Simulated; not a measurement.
A starting guess for NbP:

```yaml
crystal:
  lattice:
    - [1.87103, -4.94427, 0.00000]
    - [1.87103, 4.94427, 0.00000]
    - [0.00000, 0.00000, 3.68728]
  atoms:
    - { symbol: P, position: [0.56400, 0.43600, 0.75000] }
    - { symbol: P, position: [0.43600, 0.56400, 0.25000] }
    - { symbol: Nb, position: [0.85475, 0.14525, 0.75000] }
    - { symbol: Nb, position: [0.14525, 0.85475, 0.25000] }
```

Task: What pressure and largest force component does DFT-PBE with PAW potentials find here?

Result: -16.2 GPa and 2.54 eV/Å.

Task: Cell and atoms are relaxed under the start's symmetry. What changes?

Result: The volume shrinks by 9.7 % and the energy changes by -656 meV/atom; space group Cmcm. Structure at the end of this first relaxation, on a coarse k-mesh:
```yaml
crystal:
  lattice:
    - [1.59531, -4.46305, 0.00000]
    - [1.59531, 4.46305, 0.00000]
    - [0.00000, 0.00000, 4.32490]
  atoms:
    - { symbol: P, position: [0.59308, 0.40692, 0.75000] }
    - { symbol: P, position: [0.40692, 0.59308, 0.25000] }
    - { symbol: Nb, position: [0.87321, 0.12679, 0.75000] }
    - { symbol: Nb, position: [0.12679, 0.87321, 0.25000] }
```

A made-up cell: these elements were put on the sites of a structure type; neither database checked (COD, Materials Project) lists it. COD files the formula under space group No. 141, so this cell is another polymorph or a model. Whether it is the stable phase at ambient conditions was not checked. The cell was relaxed with PBE under the symmetry of its start; its stability against distortions is not shown here. The run is not spin-polarised.

Potentials: the later of the program's two PAW sets.
